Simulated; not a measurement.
A starting guess for Te3As2:

```xyz
5
Lattice="4.4066 0.0000 0.0000 -2.2033 3.8162 0.0000 0.0000 0.0000 6.8661" Properties=species:S:1:pos:R:3 pbc="T T T"
As     0.0000     2.5441     1.6939
As     2.2033     1.2721     5.1723
Te     0.0000     0.0000     0.0000
Te     0.0000     2.5441     4.4424
Te     2.2033     1.2721     2.4237
```

Task: What pressure and largest force component does DFT-PBEsol with PAW potentials find here?

Result: 16.5 GPa and 1.38 eV/Å.

Task: Cell and atoms are relaxed under the start's symmetry. What changes?

Result: The volume grows by 19.6 % and the energy changes by -577 meV/atom; space group P-3m1. Structure at the end of this first relaxation, on a coarse k-mesh:
```xyz
5
Lattice="4.0013 0.0000 0.0000 -2.0006 3.4652 0.0000 0.0000 0.0000 9.9556" Properties=species:S:1:pos:R:3 pbc="T T T"
As     0.0000     2.3101     1.8291
As     2.0006     1.1551     8.1266
Te     0.0000     0.0000     0.0000
Te     0.0000     2.3101     6.5127
Te     2.0006     1.1551     3.4429
```

The cell is a constructed one: a structure type filled with these elements; neither database checked (COD, Materials Project) lists it. COD files the formula under space group No. 12. Whether it is the stable phase at ambient conditions was not checked. The PBEsol (later HSE06) relaxation kept the symmetry of its start; whether a distortion lowers the energy is not shown. Scalar-relativistic: spin–orbit coupling is off unless named, which matters more the heavier the elements.

Potentials: the later of the program's two PAW sets.
